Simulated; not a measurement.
Given:

Ir:
```yaml
crystal:
  lattice:
    - [2.54110, 0.00000, 0.00000]
    - [0.00000, 2.54110, 0.00000]
    - [0.00000, 0.00000, 2.54110]
  atoms:
    - { symbol: Ir, position: [0.00000, 0.00000, 0.00000] }
```

This is the PBEsol-relaxed structure.

### Question
All from the unnamed program at the PBEsol level (PAW), unless another level is named. Predict the Hill bulk and shear moduli.

### Answer
276 and 72.5 GPa.

### Question
Predict the elastic constants (relaxed ions, GPa).

### Answer
C11 = 524, C12 = 152, C44 = 33.8.

Space group Pm-3m (simple cubic). A made-up cell: these elements were put on the sites of a structure type; neither database checked (COD, Materials Project) lists it. It is not the phase usual at ambient conditions (space group No. 225). Symmetry was held in the PBEsol relaxation; whether a distortion lowers the energy is not shown. The run is not spin-polarised. As this level gives no gap, shear constants depend on the k-mesh and smearing (Fermi–Dirac, 0.1 eV here). Scalar-relativistic: spin–orbit coupling is off unless named, which matters more the heavier the elements.

Potentials: the earlier of the program's two PAW sets. The files were generated under PBE; for other functionals the program regenerates the frozen cores, and for LDA and PBEsol the local potential too.
